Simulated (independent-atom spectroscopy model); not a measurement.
## X-ray reflectivity of Hf / WO₃ / SiO₂

Calculated: specular X-ray reflectivity by Parratt recursion with Névot-Croce roughness and Henke factors; no beam divergence or background; θ is the grazing angle of incidence, not 2θ. Photon energy 17479.3 eV; layers from the top.

```tsv
layer	density (g/cm³)	thickness (nm)	roughness of its top (nm)
Hf	11.5	8.81	1
WO₃	6.95	6.26	0.72
SiO₂	2.2	substrate	0.69
```

```tsv
θ (°)	log₁₀ R
0.08	-0.04
0.11	-0.06
0.14	-0.09
0.17	-0.16
0.2	-0.38
0.23	-0.86
0.26	-1.24
0.29	-1.80
0.32	-3.18
0.35	-2.27
0.38	-2.14
0.41	-2.45
0.44	-3.18
0.47	-3.93
0.5	-3.68
0.53	-4.06
0.56	-4.64
0.59	-3.96
0.62	-3.81
0.65	-4.02
0.68	-4.58
0.71	-5.27
0.74	-5.06
0.77	-5.11
0.8	-5.63
0.83	-6.60
0.86	-5.98
0.89	-5.83
0.92	-5.98
0.95	-6.17
0.98	-6.20
1.01	-6.27
1.04	-6.50
1.07	-6.94
1.1	-7.65
1.13	-8.56
1.16	-8.47
1.19	-8.18
1.22	-7.99
1.25	-7.92
```

The reflectivity stays below one half from 0.2° on. Away from its ends the grid shows 6 minima deeper than 0.02 in log₁₀ R, and log₁₀ R is -7.9 at 1.25°.
